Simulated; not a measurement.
Data:

Ru:
```yaml
crystal:
  lattice:
    - [2.67884, 0.00000, 0.00000]
    - [-1.33942, 2.31995, 0.00000]
    - [0.00000, 0.00000, 8.60746]
  atoms:
    - { symbol: Ru, position: [0.00000, 0.00000, 0.00000] }
    - { symbol: Ru, position: [0.66667, 0.33333, 0.25000] }
    - { symbol: Ru, position: [0.00000, 0.00000, 0.50000] }
    - { symbol: Ru, position: [0.33333, 0.66667, 0.75000] }
```

This is the PBEsol-relaxed structure.

Q: All from PBEsol (plane waves, PAW), unless another level is named. Estimate the bulk modulus (Birch–Murnaghan fit).

A: 342 GPa.

Q: And the highest zone-centre frequency?

A: 235 cm⁻¹.

Space group P6_3/mmc (dhcp (α-La type)). The start of the workflow was typed in or built on a structure type. Its sites differ from those of the usual phase in this space group: another stacking or structure type. Symmetry was held in the PBEsol relaxation; of distortions, only those at the zone centre were tested. No spin polarisation was allowed. As this level gives no gap, phonon frequencies hold no LO–TO term and depend on the k-mesh and smearing (Fermi–Dirac, 0.1 eV here).

Potentials: the earlier of the program's two PAW sets. The files were generated under PBE; for other functionals the program regenerates the frozen cores, and for LDA and PBEsol the local potential too.
